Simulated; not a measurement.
Settings compared: Al₂CuS₄

The command:

```bash
dft run input.yaml --threads 1 --pin off --max-ram 2560MiB --backend cpu --events-out ev --progress --plain --runs-dir out
```

Input:

```yaml
crystal:
  lattice:
    - [0.0, 5.291242, 0.0]
    - [5.291242, 0.0, 0.0]
    - [2.645621, 2.645621, -4.946077]
  atoms:
    - { symbol: Al, position: [0.5, 0.5, 0.0] }
    - { symbol: Cu, position: [0.0, 0.0, 0.0] }
    - { symbol: Al, position: [0.75, 0.25, 0.5] }
    - { symbol: S, position: [0.397, 0.417, 0.726] }
    - { symbol: S, position: [0.583, 0.123, 0.274] }
    - { symbol: S, position: [0.877, 0.857, 0.726] }
    - { symbol: S, position: [0.143, 0.603, 0.274] }
  symmetry: { tolerance: 0.0003 }
kpoints:
  mp_grid: { grid: [4, 4, 4], shift: [0, 0, 0] }
magnetization:
  spin_polarized: false
scf:
  occupations: { method: fermi_dirac }
hamiltonian:
  pseudopotentials: { kind: paw }
  xc: pbe
basis:
  ecutwfc: 420
output:
  forces: true
  stress: true
  eigenvalues: true
  write_density: true
  write_potential: true
  elf: true
  volumetric_format: npy
```

Origin of the cell: a known structure type with other elements, at an estimated volume, so it need not be a known compound.

The smearing width isn't typed, so it takes its default of 0.1 eV.

Output of this run (shortened):

```
Pseudopotentials: kind: paw
Pseudopotential: Al, paw, valence charge 3, recommended cutoff 420 eV (normal), Al.paw
Pseudopotential: Cu, paw, valence charge 19, recommended cutoff 420 eV (normal), Cu.paw
Pseudopotential: S, paw, valence charge 6, recommended cutoff 420 eV (normal), S.paw
Functional definition: PBE
  exchange = pbe_x(kappa = kappa, mu = beta*pi^2/3)
  correlation = pbe_c(beta = beta)
Crystal: 7 atoms, lattice volume = 138.477 Å³
Basis set: ecut = 420 eV, 2697 PW (Γ), exchange–correlation on 72×72×90 points (8 copies of the dense FFT grid, shifted against one another)
Bands: 32, of which v1, the nominal top of the filled ones, is band 25 counted from 1 (24 counted from 0)
Symmetry: 4 space group operations
Space group: I-4 (ITA 82), of the structure as read, at distance tolerance 1.6e-3 Å
[… 7 lines left out …]
Initial density: superposition of atomic densities (neutral atoms: chi_scale 0, normalization atom), corrected by the library's trained network
Functional: x = pbe(κ = 0.804, μ = 0.219515), c = pbe(β = 0.066725)
SCF iter   1: F=—  HF=-11313.388759 eV  Δρ=2.96e-3  dr2=8.03e-3
SCF iter   2: F=—  HF=-11313.386975 eV  Δρ=1.27e-3  dr2=1.84e-3
SCF iter   3: F=—  HF=-11313.387039 eV  Δρ=3.43e-4  dr2=2.12e-4
SCF iter   4: F=—  HF=-11313.387066 eV  Δρ=1.32e-4  dr2=2.71e-5
SCF iter   5: F=—  HF=-11313.387030 eV  Δρ=5.37e-5  dr2=6.66e-6
SCF iter   6: F=—  HF=-11313.387033 eV  Δρ=1.69e-5  dr2=5.15e-7
SCF iter   7: F=—  HF=-11313.387033 eV  Δρ=8.28e-6  dr2=1.19e-7
SCF iter   8: F=-11313.387033 eV  HF=-11313.387033 eV  Δρ=1.79e-6  dr2=6.55e-9
SCF 1 converged in 8 iterations: F = -11313.387033 eV  dr2 = 6.55e-9
SCF converged after 8 iterations
Free energy (F): -11313.387033 eV
Harris-Foulkes:  -11313.387033 eV  (|F-HF|=4.70e-9)
Internal energy: -11313.187581 eV  (E = F + TS)
E sigma→0 (E₀):  -11313.287307 eV
Entropy (-TS):   -0.199452 eV (-28.493 meV/atom)
Fermi energy:    5.215431 eV
--- Per-component energies (eV) ---
  E_band       = -553.834930
  E_kinetic    = 776.459708
  E_local      = -7050.070684  (includes V_loc(G=0)·N_el)
  E_nonlocal   = 530.244472
  E_hartree    = 3099.716611
  E_xc         = -557.279751
  E_vxc        = -522.752456  (∫ρ·V_xc dr)
  E_paw        = -5003.693577  (= ΣΔE_a)
  E_vpaw       = -487.151044  (= ΣTr[D̂ρ^β])
  E_aug_tail   = 0.000287  (compensation charges beyond the density's cutoff)
  E_ewald      = -3108.564648
  E_smearing   = -0.199452  (= −TS)
  Σ components = -11313.387033   (vs F -11313.387033, Δ=0.00e0)
--- Forces (eV/Å), atoms counted from 1 ---
  atom   1  Al    -0.000000     0.000000     0.000000
  atom   2  Cu    -0.000000    -0.000000     0.000000
  atom   3  Al    -0.000000    -0.000000     0.000000
  atom   4  S     -0.922070    -0.990317    -0.188465
  atom   5  S     -0.990317     0.922070     0.188465
  atom   6  S      0.922070     0.990317    -0.188465
  atom   7  S      0.990317    -0.922070     0.188465
  max |Σ_I F_I| component: 1.11e-16 eV/Å
--- Stress (GPa, compression-positive) ---
        3.096109      -0.000026      -0.000000
        0.000026       3.096109      -0.000000
       -0.000000      -0.000000       3.893323
  P = ⅓ Tr σ = 3.3618 GPa (33.618 kbar)
```

The same input was run again with these changes:

1. `scf.initial_density.chi_scale` default → 0.0
2. `basis.ecutrho_ratio` default → 12; `hamiltonian.hubbard` default → { sites: [{ species: Cu, l: d, u_eff: 2.0 }], double_counting: fll }
3. `scf.mixing.algorithm` default → anderson; `scf.mixing.beta` default → 0.3; `scf.initial_density.chi_scale` default → 0.0
4. `basis.ecutwfc` 420 → "400 K"; `scf.max_iter` default → 100

| run | end | SCF iterations | P (GPa) | max force component (eV/Å) | moment (μB) | ΔE(σ→0) (meV/atom) |
| --- | --- | --- | --- | --- | --- | --- |
| base | converged | 8 | 3.36 | 0.990 | – | 0 |
| 1 | converged | 10 | 3.36 | 0.990 | – | 0.00 |
| 2 | converged | 11 | 3.45 | 0.976 | – | – |
| 3 | converged | 16 | 3.36 | 0.990 | – | 0.00 |
| 4 | input refused | 0 | – | – | – | – |

Energies are compared only where functional, datasets, charge and starting cell are the same.

Caveats of the base run: no moments, though an odd count or open d shells may carry them; the k mesh is coarse if the cell is a metal.

Time of the base run: 6.2 s on 1 thread of Intel(R) Xeon(R) Platinum 8488C (Sapphire Rapids) (shared host), peak memory 0.41 GiB, from the program's own first density.
